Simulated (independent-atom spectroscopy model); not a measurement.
## Ion backscattering of RbNbCl₆

Material: RbNbCl₆, density 2.864 g/cm³ (from a DFT-relaxed cell). Simulated ion backscattering from a thin film (Rutherford cross sections with L'Ecuyer screening, mean atomic weights, no energy loss or resonances); ideal resolution, and atoms about as light as the ion give no peak.

Input settings:

```yaml
task: "rbs"
elements: ["Rb", "Nb", "Cl"]
counts: [1, 1, 6]
density: 2.864   # g/cm^3
ion: "H"
ion_energy: 0.3   # MeV
scattering_angle: 165   # deg
```

Conditions: 0.3 MeV ¹H ions, scattering angle 165°.

| energy (keV) | assignment | relative intensity | kinematic factor | cross section (b/sr) |
| --- | --- | --- | --- | --- |
| 268.3 | Cl | 100.0 | 0.8943 | 4.27 |
| 286.4 | Rb | 78.0 | 0.9547 | 20.0 |
| 287.5 | Nb | 95.5 | 0.9583 | 24.5 |
